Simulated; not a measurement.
According to plane-wave PAW PBE, Li in the fcc (Cu type) structure (Fm-3m) relaxes to a = 4.322 Å. Li has 12 nearest neighbours from 3.06 Å (cuboctahedral).

Electronic character: metallic (no gap).

The workflow started from a Materials Project entry (that database holds measured and hypothetical structures alike); the Crystallography Open Database files this formula in space group No. 225, but the cells were not matched. It is not the phase usual at ambient conditions (space group No. 229). The cell was relaxed with PBE under the symmetry of its start; its stability against distortions is not shown here.

Potentials: the earlier of the program's two PAW sets.
